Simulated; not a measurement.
Ti2Cu: computed property card

Ti2Cu:
```xyz
3
Lattice="-1.4693 1.4693 5.3757 1.4693 -1.4693 5.3757 1.4693 1.4693 -5.3757" Properties=species:S:1:pos:R:3 pbc="T T T"
Ti     0.0000     0.0000     7.1182
Ti     0.0000     0.0000     3.6332
Cu     0.0000     0.0000     0.0000
```

Space group I4/mmm (No. 139), MoSi2 or CaC2 type; conventional cell a = 2.939 Å, b = 2.939 Å, c = 10.751 Å, α = 90.00°, β = 90.00°, γ = 90.00°.

Method: the unnamed program at the PBE level (PAW). Structure relaxed to zero pressure with the same functional. Other levels are named where they apply.

Cell and energy:

```yaml
volume_per_atom: 15.47 Å³
density: 5.70 g/cm³
Formation energy from the elements (no fitted shifts): -0.12 eV/atom
```

Electronic structure:

```yaml
electronic_character: metallic (no gap)
Density of states at the Fermi level: 0.50 states/eV per atom (mean over ±0.08 eV)
```

The workflow started from a Materials Project entry (that database holds measured and hypothetical structures alike); the Crystallography Open Database copy checked does not list it. With Ti and Cu taken as one species the cell has the higher symmetry I4/mmm, so it may be an ordered model of a mixed-site phase. Its standing as an ambient phase is unchecked. The cell was relaxed with PBE under the symmetry of its start; whether a distortion lowers the energy is not shown. The run is not spin-polarised. Axis ratios of metals converge slowly with the k-mesh, so a and c are less sure than the volume. The references are the lowest solids computed at this level, not always the standard phases.

Potentials: the later of the program's two PAW sets.
